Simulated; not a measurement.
**Question.** Each is relaxed and computed with PBE in a plane-wave PAW code. Which is the only metal?
A. GeSe, wurtzite
B. CoGe, Cmcm (Ge on 4c, Co on 4c)
C. GeS2, R-3m (Ge on 3a, S on 6c)
D. CoLi7Nb7O24Ti, P1 (Pearson symbol aP40)

**Answer.** B, CoGe, Cmcm (Ge on 4c, Co on 4c). CoGe: metal; GeS2: gap 0.67 eV (indirect); GeSe: gap 0.91 eV (indirect); CoLi7Nb7O24Ti: gap 0.59 eV. Spin orders computed, not proven ground states: CoLi7Nb7O24Ti, P1 (Pearson symbol aP40) ferromagnetic. Constructed cells (a structure type filled with these elements, in neither database checked): CoGe, Cmcm (Ge on 4c, Co on 4c); GeS2, R-3m (Ge on 3a, S on 6c); GeSe, wurtzite. Typed or built starts, not in the databases checked: CoLi7Nb7O24Ti, P1 (Pearson symbol aP40). Not the usual ambient phase: GeSe, wurtzite. Began spin-polarised and lost the moments: CoGe, Cmcm (Ge on 4c, Co on 4c). Weakly bound layers, chains or molecules computed without a dispersion correction, so cells and soft constants are ill determined: GeS2, R-3m (Ge on 3a, S on 6c). All cells were relaxed under the symmetry of their starts (and spin orders); stability against distortions was not tested throughout. No Hubbard U is applied. Spin–orbit coupling is left out wherever it is not named.

Potentials: the later of the program's two PAW sets.
